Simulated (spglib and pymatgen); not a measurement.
## CaSi3Pt in I4mm

```cif
data_Ca2Pt2Si6
_chemical_formula_sum 'Ca2 Si6 Pt2'
_space_group_name_H-M_alt 'I4mm'
_space_group_IT_number 107
_space_group_name_Hall 'I 4 -2'
_cell_length_a 4.23026
_cell_length_b 4.23026
_cell_length_c 9.84330
_cell_angle_alpha 90.000
_cell_angle_beta 90.000
_cell_angle_gamma 90.000
loop_
_atom_site_label
_atom_site_type_symbol
_atom_site_symmetry_multiplicity
_atom_site_Wyckoff_symbol
_atom_site_fract_x
_atom_site_fract_y
_atom_site_fract_z
_atom_site_occupancy
Ca1 Ca 2 a 0.00000 0.00000 0.00201 1
Si1 Si 2 a 0.00000 0.00000 0.40241 1
Si2 Si 4 b 0.00000 0.50000 0.26136 1
Pt1 Pt 2 a 0.00000 0.00000 0.64427 1
```

Problem. Decompose the zone-centre vibrations into irreducible representations and say which are IR or Raman active.

Solution. Point group 4mm, 5 atoms in the primitive cell, 15 modes. Γ = 4A1 + B1 + 5E. Acoustic: A1 + E. IR active: 3A1 + 4E. Raman active: 3A1 + B1 + 4E. Silent: none. (Labels as in phonopy's character tables, standard setting.)

Problem. Can this crystal be polar, piezoelectric or chiral, and how many independent tensor components has it?

Solution. Point group: 4mm
Centre of inversion: no
Chiral (Sohncke) group: no
Spontaneous polarisation: allowed, components z
Dielectric tensor: 2 independent; non-zero ε11, ε22, ε33
Piezoelectric tensor: 3 independent; non-zero d15, d24, d31, d32, d33
Elastic tensor: 6 independent; non-zero C11, C12, C13, C22, C23, C33, C44, C55, C66

(Cartesian frame: a along x, b in the xy plane; Voigt indices.)

Structure: Materials Project mp-1069604, relaxed with DFT. By spglib and pymatgen, symprec 0.01 Å.
